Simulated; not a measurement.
Ga2S3 and its competing phases

Level of theory: DFT PBE, scalar-relativistic, plane waves, PAW. Settings: cutoff 420 eV, Γ-centred meshes spaced at most about 0.3 Å⁻¹, and about 0.25 Å⁻¹ or finer for metals (2π included), Gaussian smearing. No spin polarisation.

The zero of energy is the elements' standard structures at the same level; no fitted shifts are applied.

Temperature and zero-point effects are left out. Weakly bound directions are ill-defined at this level, which has no dispersion term (P-6m2), and this can change margins and order among such cells. The reference form of S is held partly by dispersion forces, which this level lacks.

The competitors are the elements and 2 reference phases of this chemical system (from databases or known types: Ga2S3, GaS), relaxed at the same level; other known phases may be missing.

The candidate was reached from: random cell.

```
Ga S
1.0
     3.43872    0.00000    0.00000
    -1.71936    2.97801    0.00000
     0.00000    0.00000   12.93105
Ga S
2 3
Cartesian
  0.0000 0.0000 11.2257
  0.0000 0.0000 1.7053
  0.0000 0.0000 5.5143
  0.0000 0.0000 7.4167
  0.0000 1.9853 0.0000
```

Question: Where does it stand against these competitors?

Answer: Not the lowest form: another structure of the same formula lies lower. Its formation energy is 0.020 eV/atom. The lowest competing phase at this composition is this:

```json
{"phase": "Ga2S3", "space group": "Cc (No. 9)", "source": "COD", "share of atoms": "1.0000", "ΔE_f (eV/atom)": "-0.671"}
```

The candidate lies 0.69 eV/atom above this phase. The candidate matches no cell in the subsets of the Crystallography Open Database and the Materials Project at hand. A phase this far over the hull is unlikely to be made. It holds S–S pairs (shortest 1.90 Å).
